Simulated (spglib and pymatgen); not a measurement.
Space group Pa-3 (No. 205); a = 5.721 Å, b = 5.721 Å, c = 5.721 Å, α = 90.00°, β = 90.00°, γ = 90.00°

| atom | site | symmetry | x | y | z |
|---|---|---|---|---|---|
| Si | 4a | .-3. | 0.0000 | 0.0000 | 0.0000 |
| P | 8c | .3. | 0.3917 | 0.3917 | 0.3917 |

The cell is strained by +3 % along [110]; perpendicular directions and fractional coordinates are kept.

Q: Give the symmetry of the changed crystal and its independent sites.

A: Monoclinic, point group 2/m (order 4, from 24), Pearson symbol mP12. (No energy is implied.) Sites in one of the equivalent settings:

Space group P2₁/c (No. 14); a = c = 5.8071 Å, b = 5.7207 Å, α = γ = 90.00°, β = 91.69°

```
atom  site  symmetry       x       y       z
----  ----  --------  ------  ------  ------
Si      2d        -1  0.5000  0.0000  0.5000
Si      2a        -1  0.0000  0.0000  0.0000
P       4e         1  0.6083  0.3917  0.3917
P       4e         1  0.1083  0.3917  0.1083
```

The structure is the DFT-relaxed one (GGA, GGA+U or r2SCAN) of Materials Project entry mp-21065. By spglib and pymatgen, symprec 0.01 Å.
